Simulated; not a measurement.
Level of theory: DFT, PBEsol, scalar-relativistic, no spin polarisation; plane waves to 420 eV with PAW datasets, Γ-centred 10×10×6 mesh, 0.05 eV Gaussian smearing. The datasets are the program's generated set soft_2.

The calculation on XMg, where X is one element, gave:

| Property | Result |
| --- | --- |
| Space group | Cmcm (No. 63) |
| Conventional cell | a = 3.379 Å, b = 13.038 Å, c = 4.971 Å, α = 90.00°, β = 90.00°, γ = 90.00° |
| Volume | 27.38 Å³/atom |
| Band gap | zero (metallic) |
| Density of states at the Fermi level | 0.90 states/(eV·atom) |
| f electrons (orthogonalised atomic orbitals) | X 0.46 |
| Formation energy from the elements (0 K, uncorrected) | 0.09 eV/atom (unstable against the elements) |
| Bulk modulus (Birch–Murnaghan) | 49 GPa |

Sites: X on 4c, Mg on 4c.

Problem. Which element is X?
A. Pa
B. Ra
C. Th
D. Ac

Solution. C. X is Th, so the compound is ThMg.

The structure was built from a prototype; whether the compound forms in it isn't claimed.

The equation of state has an unusual shape (B0′ outside 2.8 to 7.5), so B0 is less sure. Scalar-relativistic only: spin–orbit splittings of the heavy atoms' levels are missing.

Wall time of the runs with 4 atoms in the input, where recorded: PBEsol fixed-volume relaxation (4 runs), 18 to 21 s each; PBEsol single point, 24 s. They ran on 4 threads (processor not recorded). Each time covers all that its run computed. The program was a development build.
